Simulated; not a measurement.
Pb$_{3}$O$_{4}$:
```yaml
crystal:
  lattice:
    - [6.95384, 0.00000, 0.00000]
    - [0.00000, 9.94707, 0.00000]
    - [0.00000, 0.00000, 3.44948]
  atoms:
    - { symbol: Pb, position: [0.00731, 0.80995, 0.00000] }
    - { symbol: Pb, position: [0.99269, 0.19005, 0.00000] }
    - { symbol: Pb, position: [0.50731, 0.69005, 0.00000] }
    - { symbol: Pb, position: [0.49269, 0.30995, 0.00000] }
    - { symbol: Pb, position: [0.00000, 0.50000, 0.50000] }
    - { symbol: Pb, position: [0.50000, 0.00000, 0.50000] }
    - { symbol: O, position: [0.84414, 0.59223, 0.00000] }
    - { symbol: O, position: [0.15586, 0.40777, 0.00000] }
    - { symbol: O, position: [0.34414, 0.90777, 0.00000] }
    - { symbol: O, position: [0.65586, 0.09223, 0.00000] }
    - { symbol: O, position: [0.85054, 0.30940, 0.50000] }
    - { symbol: O, position: [0.14946, 0.69060, 0.50000] }
    - { symbol: O, position: [0.35054, 0.19060, 0.50000] }
    - { symbol: O, position: [0.64946, 0.80940, 0.50000] }
```

Relaxed with r²SCAN. Special points in fractions of this cell's reciprocal vectors: Γ (0.000, 0.000, 0.000); X (0.500, 0.000, 0.000); S (0.500, 0.500, 0.000); Y (0.000, 0.500, 0.000); Z (0.000, 0.000, 0.500); U (0.500, 0.000, 0.500); R (0.500, 0.500, 0.500); T (0.000, 0.500, 0.500).

Problem. List the band energies nearest the valence-band maximum at these points for plane-wave PAW r²SCAN.

Solution. In eV from the valence-band maximum; about four levels below and three above (degenerate sets whole), none deeper than 8.9 eV; points with the same levels are listed once.

```json
[
 {"k": "Γ", "below": "-1.29 -1.25 -0.76 -0.34", "above": "1.60 2.15 3.13"},
 {"k": "X", "below": "-0.95 -0.95 -0.64 -0.64", "above": "1.35 1.35 3.30 3.30"},
 {"k": "S", "below": "-0.87 -0.87 -0.82 -0.82", "above": "1.65 1.65 3.36 3.36"},
 {"k": "Y", "below": "-1.41 -1.41 -0.49 -0.49", "above": "1.97 1.97 3.57 3.57"},
 {"k": "Z", "below": "-1.10 -1.09 -0.77 0.00", "above": "2.21 2.37 2.87"},
 {"k": "U", "below": "-1.24 -1.24 -1.01 -1.01", "above": "2.54 2.54 2.82 2.82"},
 {"k": "R", "below": "-1.02 -1.02 -1.02 -1.02", "above": "2.53 2.53 2.75 2.75"},
 {"k": "T", "below": "-1.13 -1.13 -0.39 -0.39", "above": "2.36 2.36 2.85 2.85"}
]
```

Space group Pbam. The first step of the workflow began from a Materials Project structure, measured or hypothetical; the Crystallography Open Database files this formula in space group No. 55, but the cells were not matched. Its standing as an ambient phase is unchecked. The r²SCAN relaxation kept the symmetry of its start; its stability against distortions is not shown here. Scalar-relativistic: spin–orbit coupling is off unless named, which matters more the heavier the elements.

Potentials: the later of the program's two PAW sets.
